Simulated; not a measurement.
Ga2BiAs:
```
CELL_PARAMETERS angstrom
      2.09472     1.20939     6.89992
     -2.09472     1.20939     6.89992
      0.00000    -2.41878     6.89992
ATOMIC_POSITIONS crystal
  Ga 0.88292 0.88292 0.88292
  Ga 0.36804 0.36804 0.36804
  Bi 0.49893 0.49893 0.49893
  As 0.00012 0.00012 0.00012
```

Relaxed with LDA. Special points in fractions of this cell's reciprocal vectors: Γ (0.000, 0.000, 0.000); T (0.500, 0.500, 0.500); H2 (0.813, 0.187, 0.500); H0 (0.500, -0.187, 0.187); L (0.500, 0.000, 0.000); S0 (0.344, -0.344, 0.000); S2 (0.656, 0.000, 0.344); F (0.500, 0.000, 0.500).

Question: List the band energies nearest the Fermi level at these points for the unnamed program at the LDA level (PAW).

Answer: In eV from the Fermi level; about four levels below and three above (degenerate sets whole), none deeper than 8.9 eV; points with the same levels are listed once.

```json
[
 {"k": "Γ", "below": "-1.80 -1.80 -1.33 -0.46", "above": "0.22 0.22 0.25"},
 {"k": "T", "below": "-1.69 -1.69 -0.36 -0.16 -0.16", "above": "1.21 3.48 3.48"},
 {"k": "H2", "below": "-4.28 -3.68 -2.68 -2.19", "above": "1.47 1.69 3.90"},
 {"k": "L", "below": "-3.71 -3.40 -2.86 -1.72", "above": "0.90 1.91 3.59"},
 {"k": "S0", "below": "-4.34 -3.67 -2.76 -2.20", "above": "1.27 2.44 3.38"},
 {"k": "F", "below": "-3.02 -1.44 -1.20 -0.20", "above": "0.74 0.88 3.83"}
]
```

Space group R3m. The workflow started from a Materials Project entry (that database holds measured and hypothetical structures alike); the Crystallography Open Database copy checked does not list it. Whether it is the stable phase at ambient conditions was not checked. The LDA relaxation kept the symmetry of its start; of distortions, only those at the zone centre were tested. Spin–orbit coupling is left out wherever it is not named.

Potentials: the later of the program's two PAW sets.
